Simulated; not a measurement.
# WC-type CmBi

Method: PBE, scalar-relativistic; collinear spin; PAW, 420 eV, 10×10×8 k-mesh, Gaussian smearing of 0.05 eV; PAW files: the program's generated set soft_2.

```xyz
2
Lattice="4.4486 0.0000 0.0000 -2.2243 3.8526 0.0000 0.0000 0.0000 4.0471" Properties=species:S:1:pos:R:3 pbc="T T T"
Cm    0.0000    0.0000    0.0000
Bi    2.2243    1.2842    2.0236
```

This is a trial structure: such lanthanide and actinide compounds mostly take the rock-salt structure.

The geometry is fixed. Moments are started on Cm in several ways. q is the propagation vector of an order in a doubled cell, in units of this cell's reciprocal vectors; doubled cells take an equivalent mesh or are counted from a ferromagnetic run in the same cell, unless said otherwise. Energies count from the first row, the state in which the cell was relaxed.

The starts:
- ferromagnetic
- no spin polarisation
- antiparallel, q = (0, 0, 1/2)
- antiparallel, q = (0, 1/2, 0)
- antiparallel, q = (0, 1/2, 1/2)

Which start ends lowest?

Lowest: ferromagnetic.

```
                          start  largest typed moment (μB)  ΔE (meV/atom)  gap on the mesh (eV)  P (GPa)  final spin moments (μB)
                  ferromagnetic                       7.50            0.0                 metal      0.0        Cm 6.81; Bi -0.06
           no spin polarisation                       0.00         2613.3                 metal     -2.8                     none
  antiparallel, q = (0, 0, 1/2)                       7.00            5.8                 metal      0.2           Cm 6.81, -6.81
  antiparallel, q = (0, 1/2, 0)                       7.00            4.8                 metal      0.1           Cm 6.82, -6.82
antiparallel, q = (0, 1/2, 1/2)                       7.00            5.4                 metal      0.2           Cm 6.78, -6.78
```

The program noted a lower state or an instability beside: antiparallel, q = (0, 0, 1/2); antiparallel, q = (0, 1/2, 0); antiparallel, q = (0, 1/2, 1/2). The lower rows of the table may be what it saw.

The row without spin polarisation prices the pairing of the open shell's electrons, not a magnetic ordering energy.

Only orders that fit these small cells were tried, so the real crystal's order may be another.

Hund's first rule gives Cm³⁺ with 7 f electrons 7 unpaired spins, a spin moment of 7 μB; the run has 6.81 μB on Cm (atomic spheres) and 7.23 f electrons on orthogonalised orbitals. The moment is close to the ion's, so in this run the shell is localised and nearly fully polarised.

Semilocal functionals without a Hubbard U often give a metal, as here, for f-electron compounds that are insulators. Spin–orbit coupling is left out. Site moments are of spin, integrated over atomic spheres.

The state of the open shells isn't shown to be the lowest.

Timing: 7 of the runs behind this (inputs of 2 to 4 atoms) needed 9.8 s to 2 min of wall time each (median 58 s), on 2 threads (processor not recorded). Of these: PBE single point (5 runs, 2 to 4 atoms), 9.8 s to 2 min each; PBE fixed-volume relaxation (2 atoms), 58 s. This isn't a like-for-like benchmark. The program was a development build.
